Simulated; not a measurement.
input.yaml:

```yaml
crystal:
  lattice:
    - [4.1209107249, 0.0, 0.0]
    - [0.0, 4.1209107249, 0.0]
    - [0.0, 0.0, 6.6761527002]
  atoms:
    - { symbol: Ac, position: [0.0, 0.5, 0.0] }
    - { symbol: Ac, position: [0.5, 0.0, 0.5] }
    - { symbol: C, position: [0.0, 0.0, 0.25] }
    - { symbol: C, position: [0.0, 0.0, 0.75] }
basis:
  ecutwfc: 600
  ecutrho_ratio: 5
kpoints:
  mp_grid: { grid: [4, 4, 4] }
hamiltonian:
  xc: pbesol
scf:
  occupations: { method: gaussian, width: 0.05 }
output:
  forces: true
  stress: true
  eigenvalues: true
relax:
  f_tol: 0.04
  max_steps: 40
  cell: { stress_tol: 0.4, fix: [volume] }
```

This is a trial structure made by placing the elements on a prototype's sites, so it needn't be the stable form.

Predict the main results.

Energy lowered by 1.0 meV/atom, pressure -3.8 GPa, gap on the mesh zero (metallic) (PBEsol, scalar-relativistic).

The output:

```
Pseudopotentials: kind: paw
Pseudopotential: Ac, paw, valence charge 21, recommended cutoff 590 eV (normal), Ac.paw
Pseudopotential: C, paw, valence charge 4, recommended cutoff 420 eV (normal), C.paw
Crystal: 4 atoms, lattice volume = 113.374 Å³
Basis set: ecut = 600 eV, 3791 PW (Γ), exchange–correlation on 80×80×120 points (8 copies of the dense FFT grid, shifted against one another)
Bands: 30, of which v1, the nominal top of the filled ones, is band 25 counted from 1 (24 counted from 0)
Symmetry: 16 space group operations
Space group: P42/mmc (ITA 131), of the structure as read, at distance tolerance 4.8e-5 Å
k-points: 18 of 64
Initial density: superposition of atomic densities (chi_scale 0.1, normalization cell, long waves kept (reshape's long-wave potential 0.00 eV rms))
Initial wavefunctions: pseudopotential atomic-orbital guess
Functional: x = pbesol(κ = 0.804, μ = 0.12346), c = pbesol(β = 0.046)
```

```
SCF iter   1: F=—  HF=-32207.165367 eV  |F-HF|=—  |Δ(HF+E_count)|=         —  Δρ=4.24e-2  dr2=5.53e0
SCF iter   2: F=—  HF=-32206.350720 eV  |F-HF|=—  |Δ(HF+E_count)|=   8.15e-1  Δρ=2.32e-2  dr2=1.88e0
SCF iter   3: F=—  HF=-32206.019045 eV  |F-HF|=—  |Δ(HF+E_count)|=   3.32e-1  Δρ=1.02e-2  dr2=1.59e-1
SCF iter   4: F=—  HF=-32206.006218 eV  |F-HF|=—  |Δ(HF+E_count)|=   1.28e-2  Δρ=4.40e-3  dr2=7.29e-2
SCF iter   5: F=—  HF=-32205.995856 eV  |F-HF|=—  |Δ(HF+E_count)|=   1.04e-2  Δρ=1.83e-3  dr2=1.25e-2
SCF iter   6: F=—  HF=-32205.993906 eV  |F-HF|=—  |Δ(HF+E_count)|=   1.95e-3  Δρ=4.72e-4  dr2=7.50e-4
SCF iter   7: F=—  HF=-32205.993868 eV  |F-HF|=—  |Δ(HF+E_count)|=   3.83e-5  Δρ=1.51e-4  dr2=6.62e-5
SCF iter   8: F=—  HF=-32205.993960 eV  |F-HF|=—  |Δ(HF+E_count)|=   9.18e-5  Δρ=2.00e-5  dr2=9.58e-7
SCF iter   9: F=-32205.993960 eV  HF=-32205.993960 eV  |F-HF|=4.85e-9  |Δ(HF+E_count)|=   2.77e-7  Δρ=4.98e-6  dr2=4.93e-8
SCF 1 converged in 9 iterations: F = -32205.993960 eV  dr2 = 4.93e-8
...
SCF 2 converged in 6 iterations: F = -32205.998783 eV  dr2 = 8.21e-9
SCF 3 converged in 7 iterations: F = -32205.997935 eV  dr2 = 3.80e-10
...
SCF iter   5: F=-32205.997947 eV  HF=-32205.997947 eV  |F-HF|=0.00e0  |Δ(HF+E_count)|=  3.64e-12  Δρ=5.43e-8  dr2=3.19e-12
SCF iter   6: F=-32205.997947 eV  HF=-32205.997947 eV  |F-HF|=3.64e-12  |Δ(HF+E_count)|=  1.09e-11  Δρ=1.21e-8  dr2=2.28e-13
SCF iter   7: F=-32205.997947 eV  HF=-32205.997947 eV  |F-HF|=3.64e-12  |Δ(HF+E_count)|=  3.64e-12  Δρ=5.62e-9  dr2=4.97e-14
SCF 4 converged in 7 iterations: F = -32205.997947 eV  dr2 = 4.97e-14
```

```
SCF converged after 7 iterations
Free energy (F): -32205.997947 eV
E sigma→0 (E₀):  -32205.995414 eV
Entropy (-TS):   -0.005066 eV (-1.266 meV/atom)
Fermi energy:    9.930889 eV
--- Forces (eV/Å), atoms counted from 1 ---
  atom   1  Ac     0.00000000     0.00000000     0.00000000
  atom   2  Ac     0.00000000     0.00000000     0.00000000
  atom   3  C      0.00000000     0.00000000     0.00000000
  atom   4  C      0.00000000     0.00000000     0.00000000
--- Stress (GPa, compression-positive) ---
       -3.609662       0.000000       0.000000
        0.000000      -3.609662       0.000000
        0.000000       0.000000      -4.188610
  P = ⅓ Tr σ = -3.8026 GPa (-38.026 kbar)
--- Relaxed structure (3 steps of the walk, 3 accepted, 1 SCFs on fresh bases) ---
  F+E_penalty+E_count = -32205.99794659 eV   max|allowed force component| = 1.041e-17 eV/Å   (the final SCF, on the basis selected at the relaxed cell)
  cell:  # Å, volume = 113.3738 Å³
    - [4.06281, 0.00000, 0.0]
    - [0.00000, 4.06281, 0.0]
    - [0.0, 0.0, 6.86847]
  atoms:
    - { symbol: Ac, position: [0.00000, 0.5, 0.00000] }
    - { symbol: Ac, position: [0.5, 0.00000, 0.5] }
    - { symbol: C, position: [0.00000, 0.00000, 0.25] }
    - { symbol: C, position: [0.00000, 0.00000, 0.75000] }
```

No spin–orbit coupling, a notable omission for heavy elements. The k-mesh is coarse, so small energy differences aren't converged.

Wall time of the runs with 4 atoms in the input: PBEsol fixed-volume relaxation, 5.4 s; PBEsol single point, 30 s. They ran on 4 threads (processor not recorded). Launch command: `dft run input.yaml --threads 4 --pin off --max-ram 4096MiB --backend cpu --events-out ev --progress --plain --runs-dir out`. This isn't a like-for-like benchmark. The program was a development build.
